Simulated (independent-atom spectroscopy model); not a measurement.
Calculated for a thin film: kinematic factor at the mean atomic weight, Rutherford cross section in the laboratory frame with L'Ecuyer screening, area = atoms × cross section. Energy loss, isotope splitting and nuclear resonances are left out, resolution is ideal, and atoms about as light as the ion give no peak. Conditions: 2.3 MeV ⁴He ions, scattering angle 120°.

**Question.** Which composition gives this spectrum?

```
energy (keV)  relative intensity
        1936                12.9
        2138               100.0
```

In this model the signal per atom, relative to the largest, is 0.215 for the peak at 1936, 1.00 for the peak at 2138.

A. HoGa₆
B. HoGa₃
C. Ho₅Ga₃
D. HoGa₂

**Answer.** C. Assignments: 1936 Ga, 2138 Ho. Intensity over signal per atom gives Ga 12.9/0.215 ≈ 60, Ho 100.0/1.00 ≈ 100, in the ratio 3 : 5.
